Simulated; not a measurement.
Ti₃C₂:
```xyz
5
Lattice="3.0757 0.0000 0.0000 -1.5378 2.6636 0.0000 0.0000 0.0000 36.0000" Properties=species:S:1:pos:R:3 pbc="T T F"
Ti     0.0000     1.7757    15.6593
C      1.5378     0.8879    16.7021
Ti     0.0000     0.0000    18.0000
C      0.0000     1.7757    19.2979
Ti     1.5378     0.8879    20.3407
```
The run is spin-polarised.
The layer is periodic in x and y and isolated along z.

Relaxed with r²SCAN+D4.

Question: All from r²SCAN+D4 (plane waves, PAW), unless another level is named. Give the net moment.

Answer: 0.00 μB per atom.

Question: And the magnetic order?

Answer: antiferromagnetic.

Question: Next, the Bader charges?

Answer: Ti +1.24 to +1.72, C -2.10 e.

Space group P-3m1 (M3X2 MXene-type). The layer was typed in or built on a layer type; whether it exists free-standing was not checked. The r²SCAN+D4 relaxation kept the symmetry of its start, as lowered by the spin order; whether a distortion lowers the energy is not shown. The final state is antiferromagnetic, chosen from 4 collinear starts compared at one fixed geometry (ties went to the first, and starts can fall back to one state), not a proven ground state. Other orbital occupations within this spin state were not tried.

Potentials: the later of the program's two PAW sets.
